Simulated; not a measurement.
InPt$_{3}$:
```
CELL_PARAMETERS angstrom
      4.04902     0.00000     0.00000
      0.00000     4.04902     0.00000
      0.00000     0.00000     4.04902
ATOMIC_POSITIONS crystal
  In 0.00000 0.00000 0.00000
  Pt 0.00000 0.50000 0.50000
  Pt 0.50000 0.00000 0.50000
  Pt 0.50000 0.50000 0.00000
```

Relaxed with PBE. Special points in fractions of this cell's reciprocal vectors: Γ (0.000, 0.000, 0.000); X (0.000, 0.500, 0.000); M (0.500, 0.500, 0.000); R (0.500, 0.500, 0.500).

Task: List the band energies nearest the Fermi level at these points for DFT-PBE with PAW potentials.

Result: In eV from the Fermi level; about four levels below and three above (degenerate sets whole), none deeper than 8.9 eV; points with the same levels are listed once.

| k | below | above |
|---|---|---|
| Γ | -1.91 -1.91 -1.91 -0.79 -0.79 | 0.01 0.44 0.44 0.44 |
| X | -1.89 -1.89 -1.77 -0.70 | 0.47 3.88 5.66 5.66 |
| M | -1.69 -1.50 -1.44 -0.50 | 1.42 1.42 7.02 |
| R | -1.80 -1.80 -1.80 -1.44 -1.44 -0.14 | 0.06 0.06 0.06 |

Space group Pm-3m (Cu3Au type). The workflow started from a Materials Project entry (that database holds measured and hypothetical structures alike); the Crystallography Open Database files this formula in space group No. 221, but the cells were not matched. Whether it is the stable phase at ambient conditions was not checked. The cell was relaxed with PBE under the symmetry of its start; whether a distortion lowers the energy is not shown. No spin polarisation was allowed. Scalar-relativistic: spin–orbit coupling is off unless named, which matters more the heavier the elements.

Potentials: the later of the program's two PAW sets.
